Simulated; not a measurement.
# A decomposition energy, worked out: La2AlF

The calculation used an electronic-structure code, DFT PBE, scalar-relativistic, plane waves, PAW. All cells share a 420 eV cutoff and Γ-centred k meshes spaced at most about 0.3 Å⁻¹ (about 0.25 or finer for metals, 2π included). No spin polarisation.

The zero of energy is the elements' standard structures at the same level (F₂ as a molecule); no fitted shifts are applied.

These are static total energies at zero pressure.

A trial structure of La2AlF (reached from: TiAl2V type (P4/mmm); relaxed: space group P4/mmm (No. 123), a = 3.385 Å, c = 8.005 Å) has a formation energy of -1.230 eV/atom. At its composition the lowest mixture among the elements and 9 reference phases computed alike (others may be missing) consists of these:

| phase | source | ΔE_f (eV/atom) |
| --- | --- | --- |
| La (solid) | element | 0.000 |
| LaAl (Cmcm) | Materials Project | -0.408 |
| LaF3 (P-3c1) | Materials Project | -4.139 |

**Question.** Write the balanced decomposition and find its energy per atom, per formula unit and per mole of formula units.

**Answer.** Balancing La, Al and F gives 3 La2AlF → 2 La + 3 LaAl + LaF3. The left side holds 12 atoms, and the products take 2/12 (La), 6/12 (LaAl) and 4/12 (LaF3) of them. The mixture therefore lies at 2/12 × (0.000) + 6/12 × (-0.408) + 4/12 × (-4.139) = -1.584 eV/atom. The reaction energy is -1.584 − (-1.230) = -0.354 eV/atom. Times 4 atoms that is -1.416 eV per La2AlF, and times 96.485 it is -137 kJ per mole of La2AlF. Decomposition is downhill, so the trial structure is unstable against this mixture.
